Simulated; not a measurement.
**Li₅CuP₂O₈: Field gradients at the nuclei**

The cell is a Materials Project structure (computed, not necessarily an observed phase), taken as it stands.

Space group Pm (No. 6); a = 4.9749, b = 6.2170, c = 5.3078 Å, β = 90.35°.

| site | Wyckoff | site symmetry | x | y | z |
| --- | --- | --- | --- | --- | --- |
| Li1 | 1a | m | 0.4907 | 0.0000 | 0.1556 |
| Li2 | 2c | 1 | 0.9920 | 0.7510 | 0.3266 |
| Li3 | 2c | 1 | 0.4906 | 0.7461 | 0.6734 |
| Cu | 1b | m | 0.9936 | 0.5000 | 0.8279 |
| P7 | 1a | m | 0.9998 | 0.0000 | 0.8258 |
| P8 | 1b | m | 0.4986 | 0.5000 | 0.1814 |
| O9 | 1a | m | 0.8989 | 0.0000 | 0.1031 |
| O10 | 1a | m | 0.3122 | 0.0000 | 0.8195 |
| O11 | 2c | 1 | 0.8893 | 0.7984 | 0.6820 |
| O12 | 2c | 1 | 0.3903 | 0.7070 | 0.3130 |
| O13 | 1b | m | 0.8110 | 0.5000 | 0.1992 |
| O14 | 1b | m | 0.4134 | 0.5000 | 0.8974 |

One atom of each set is listed.

Computed with an electronic-structure code: DFT, r2SCAN, plane waves and PAW, scalar-relativistic, 500 eV cutoff, Γ-centred 5×4×4 k-points, Fermi–Dirac smearing 0.02 eV.

V_zz is the principal component of the electric field gradient with the largest magnitude, η = (V_xx − V_yy)/V_zz and C_Q = eQV_zz/h.

⁷Li: I = 3/2, Q = -40.10 mb; ⁶⁵Cu: I = 3/2, Q = -204.0 mb; 17O: I = 5/2, Q = -25.58 mb. Nuclear quadrupole moments: year-2017 set (Pyykkö).

(1) Which values are expected at the nuclei?

## Answers

(1) 

```csv
site,atoms,first shell,"V_xx, V_yy, V_zz (10²¹ V/m²)",η,C_Q (MHz)
Li1,1,4 O at 1.99–2.07 Å; also 1 O at 2.96 Å,"-0.014, -0.074, 0.088",0.68,-0.085
Li2,2,4 O at 1.92–2.00 Å; also 1 O at 3.01 Å,"-0.003, -0.028, 0.031",0.79,-0.030
Li3,2,4 O at 1.97–2.01 Å; also 1 O at 3.01 Å,"0.015, 0.040, -0.055",0.47,0.053
Cu,1,4 O at 2.08–2.18 Å; also 1 O at 2.91 Å,"-0.49, -2.80, 3.30",0.70,-16.3
P7,1,4 O at 1.55–1.57 Å,"-0.11, -0.54, 0.65",0.66,–
P8,1,4 O at 1.56 Å,"0.012, 0.22, -0.24",0.90,–
O9,1,"1 P at 1.56 Å, 3 Li at 2.00–2.05 Å; also 1 Li at 2.96 Å","-4.23, -4.92, 9.15",0.08,-5.66
O10,1,"1 P at 1.55 Å, 3 Li at 1.97–1.99 Å","-4.45, -4.68, 9.14",0.03,-5.65
O11,2,"1 P at 1.57 Å, 2 Li at 1.98–2.01 Å, 1 Cu at 2.08 Å; also 1 Li at 3.01 Å","-2.91, -5.83, 8.74",0.33,-5.41
O12,2,"1 P at 1.56 Å, 3 Li at 1.99–2.07 Å; also 1 Li at 3.01 Å","-4.42, -4.73, 9.15",0.03,-5.66
O13,1,"1 P at 1.56 Å, 2 Li at 1.92 Å; also 1 Cu at 2.18 Å","-2.93, -5.88, 8.81",0.34,-5.45
O14,1,"1 P at 1.56 Å, 2 Li at 1.98 Å, 1 Cu at 2.12 Å; also 1 Cu at 2.91 Å","-2.74, -6.18, 8.91",0.39,-5.51
```

At O9, O10, O11, O12, O13 and O14 V_zz points along its shortest bond, to P (within 7°) in each case.

P has no stable isotope with a ground-state quadrupole moment in the table, so no C_Q is given.

At this cell the principal stresses reach 5 GPa in size with r2SCAN, which can matter for small gradients. The largest force is 0.5 eV/Å, so the atoms aren't at the calculated equilibrium and relaxing them would move these values. With these PAW files V_zz is typically within 2 to 3 % of all-electron values, but misses above 10 % occur on Li.

Cost: the run behind this (16 atoms in its input) took 96 s on one thread of Arm Neoverse V2. The command was `dft run input.yaml --threads 1 --pin off --max-ram 2560MiB --backend cpu --events-out ev --progress --plain --runs-dir out`. The host was shared, and the program was a development build.
